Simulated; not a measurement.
BaNiF₆ in space group R-3m (No. 166; Ba on 3b, Ni on 3a, F on 18h) under volume change, r²SCAN in a plane-wave PAW code, shape and atoms relaxed at each volume.

| V (Å³/atom) | E − E(relaxed) (meV/atom) | P (GPa) | gap on the k-mesh (eV) |
|---|---|---|---|
| 12.255 | 25.0 | 7.38 | 2.18 |
| 12.659 | 10.3 | 4.39 | 2.18 |
| 13.063 | 2.4 | 1.96 | 2.19 |
| 13.467 | 0.0 | 0.00 | 2.20 |
| 13.871 | 2.0 | -1.56 | 2.21 |
| 14.275 | ? | ? | ? |
| 14.679 | ? | ? | ? |

Task: Fill in the missing entries.

Result: 
- 14.679, E − E(relaxed) (meV/atom): 15.9
- 14.679, P (GPa): -3.72
- 14.679, gap on the k-mesh (eV): 2.25
- 14.275, E − E(relaxed) (meV/atom): 7.6
- 14.275, P (GPa): -2.79
- 14.275, gap on the k-mesh (eV): 2.23

Task: What does a third-order Birch–Murnaghan fit give for V₀, B₀ and B′?

Result: V₀ = 13.47 Å³/atom, B₀ = 57.7 GPa, B′ = 6.5.

Task: How does the gap respond to pressure near equilibrium?

Result: dE_g/d ln V ≈ 0.4 eV, so dE_g/dP = −(dE_g/d ln V)/B₀ ≈ -6.4 meV/GPa (for the gap sampled on this mesh).

The workflow started from a Materials Project entry (that database holds measured and hypothetical structures alike); the Crystallography Open Database copy checked does not list it. Whether it is the stable phase at ambient conditions was not checked. Symmetry was held in the r²SCAN relaxation; its stability against distortions is not shown here. The run is not spin-polarised. No Hubbard U is applied. Spin–orbit coupling is left out wherever it is not named.

Potentials: the later of the program's two PAW sets.
